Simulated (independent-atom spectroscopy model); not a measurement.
# Electron backscattering and penetration of Tb₅Ir₂

Material: Tb₅Ir₂, density 10.544 g/cm³ (from a DFT-relaxed cell). Monte Carlo simulation with 6000 electron tracks, free-atom Dirac elastic cross sections and the Joy-Luo stopping power; no straggling, secondaries or channelling.

Beam tilt 45° from the normal.

| beam (keV) | backscatter coefficient | mean exit energy / beam energy | depth holding 99 % of tracks (nm) | median deposition depth (nm) | radius holding 90 % of exits (nm) |
| --- | --- | --- | --- | --- | --- |
| 2 | 0.51 | 0.74 | 34 | 8.1 | 17 |
| 3 | 0.51 | 0.75 | 57 | 14 | 29 |
| 5 | 0.52 | 0.78 | 110 | 29 | 57 |

Run: 0.32 s of CPU time on 1 thread of Intel(R) Xeon(R) Processor @ 2.60GHz (shared host), peak memory 0.87 GiB.
